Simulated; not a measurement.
Polymorphs of Nb2O5, each relaxed with DFT-PBEsol with PAW potentials:

A: C2/c
a = 12.7869 Å, b = 4.8864 Å, c = 5.5517 Å, α = 90.00°, β = 104.35°, γ = 90.00°

```tsv
atom	site	symmetry	x	y	z
Nb	8f	1	0.3594	0.2586	0.2454
O	8f	1	0.2056	0.0704	0.1280
O	4e	2	0.0000	0.1058	0.7500
O	8f	1	0.3893	0.0520	0.5233
```

B: C2/m
a = 12.869 Å, b = 3.820 Å, c = 3.958 Å, α = γ = 90.00°, β = 90.66°

| atom | site | symmetry | x | y | z |
|---|---|---|---|---|---|
| Nb | 4i | m | 0.1466 | 0.0000 | 0.0623 |
| O | 4i | m | 0.1489 | 0.0000 | 0.5132 |
| O | 2a | 2/m | 0.0000 | 0.0000 | 0.0000 |
| O | 4i | m | 0.1848 | 0.5000 | 0.0038 |

Question: Rank these by energy per atom at 0 K (lowest first), as PBEsol gives it.

Answer: A (+0 meV/atom), B (+5 meV/atom)

Question: Give each one's gap.

Answer: A 2.60 eV; B 2.17 eV.

Standing as an ambient phase not checked: A; B. All cells were relaxed under the symmetry of their starts (and spin orders); stability against distortions was not tested throughout. Rows with no word on spin ran without spin polarisation. Spin–orbit coupling is left out wherever it is not named.

Energies hold the estimated change up to a 700 eV cutoff; steps of a few meV lie near the error of the meshes.

Potentials: the later of the program's two PAW sets.
